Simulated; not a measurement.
Data sheet: GaP (DFT)

GaP:
```
GaP
1.0
    0.00000     2.54373     2.54373
    2.54373     0.00000     2.54373
    2.54373     2.54373     0.00000
Ga P
1 1
Direct
  0.00000   0.00000   0.00000
  0.50000   0.50000   0.50000
```

Space group Fm-3m (No. 225), rock salt; conventional cell a = 5.087 Å, b = 5.087 Å, c = 5.087 Å, α = 90.00°, β = 90.00°, γ = 90.00°.

Method: plane-wave PAW PBEsol. Structure relaxed to zero pressure with the same functional. Other levels are named where they apply.

### Cell and energy

```json
{
  "volume_per_atom": "16.46 Å³",
  "density": "5.08 g/cm³",
  "Formation energy from the elements (no fitted shifts)": "-0.068 eV/atom"
}
```

### Electronic structure

```json
{
  "electronic_character": "metallic (no gap)",
  "Density of states at the Fermi level": "0.54 states/eV per atom (mean over ±0.08 eV)",
  "Gap with spin–orbit coupling": "none (metallic)"
}
```

### Mechanics

```json
{
  "Bulk modulus (Birch–Murnaghan fit)": "998 kbar",
  "Pressure derivative B′": "4.6",
  "Elastic constants (relaxed ions, GPa)": "C11 = 188, C12 = 55.4, C44 = 23.1",
  "mechanical_stability": "stable (all eigenvalues of C positive)",
  "hill_bulk_and_shear_moduli": "99.7 and 35.9 GPa",
  "Young's modulus": "96.0 GPa",
  "Poisson's ratio": "0.34",
  "debye_temperature_from_the_elastic_constants": "349 K"
}
```

### Phonons

```json
{
  "highest_zone_centre_frequency": "4.84 THz",
  "zone_centre_stability": "no imaginary mode at Γ"
}
```

The start of the workflow was typed in or built on a structure type; neither database checked (COD, Materials Project) lists it. It is not the phase usual at ambient conditions (space group No. 216). The PBEsol relaxation kept the symmetry of its start. As this level gives no gap, shear constants depend on the k-mesh and smearing (Fermi–Dirac, 0.1 eV here). As this level gives no gap, phonon frequencies hold no LO–TO term and depend on the k-mesh and smearing (Fermi–Dirac, 0.1 eV here). The references are the lowest solids computed at this level, not always the standard phases. Spin–orbit coupling is left out wherever it is not named.

Potentials: the earlier of the program's two PAW sets. The files were generated under PBE; for other functionals the program regenerates the frozen cores, and for LDA and PBEsol the local potential too.
